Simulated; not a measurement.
Data:

Starting cell, CaTiO3 (cubic perovskite):

```
CaTiO3
1.0
    7.68283     0.00000     0.00000
    3.84142     3.84142     0.00000
    0.00000     0.00000     3.84142
Ca Ti O
2 2 6
Direct
  0.00000   0.00000   0.00000
  0.50000   0.00000   0.00000
  0.00000   0.50000   0.50000
  0.50000   0.50000   0.50000
  0.75000   0.50000   0.50000
  0.25000   0.50000   0.50000
  0.00000   0.50000   0.00000
  0.50000   0.50000   0.00000
  0.25000   0.00000   0.50000
  0.75000   0.00000   0.50000
```

A phonon eigenvector at M = (0.5, 0.5, 0.0) is frozen into this cell: atom i moves by Q times the vector below, so Q is the largest atomic displacement, in Å. The cell is held. (q is in reciprocal vectors of the primitive cell; the cell shown is doubled to hold the pattern.)

```json
[
 {"atom": "O5", "x": "1.000", "y": "0.000", "z": "0.000"},
 {"atom": "O6", "x": "-1.000", "y": "0.000", "z": "0.000"},
 {"atom": "O9", "x": "0.000", "y": "-1.000", "z": "0.000"},
 {"atom": "O10", "x": "0.000", "y": "1.000", "z": "0.000"}
]
```

Atoms not listed stay in place.

Level of theory: PBEsol (plane waves to 420 eV, PAW, scalar-relativistic). k mesh 9×9×9 (Γ-centred), Fermi-Dirac smearing 0.05 eV. Energies are smeared free energies. CaTiO3 is run without spin polarisation. CaTiO3 was relaxed with its symmetry unable to fall. The PAW data are the program's earlier set. This is a high-temperature form of CaTiO3. The zero of ΔE is the undisplaced structure.

The scan covers Q from -0.100 to 0.100 Å in 13 points.

**Question.** Is this a single well or a double well?

**Answer.** A single well with its minimum at or next to zero displacement.

**Question.** Which space group does the distorted structure have?

**Answer.** P4/mbm (No. 127), lowered from Pm-3m.

**Question.** What is the energy change at Q = 0.100 Å?

**Answer.** 416 meV/cell.

**Question.** What harmonic wavenumber does the curvature at Q = 0 give?

**Answer.** 574 cm⁻¹.

(A displaced cell: forces are minus the slopes of the energy, force constants its curvatures, and phonons follow from these.)
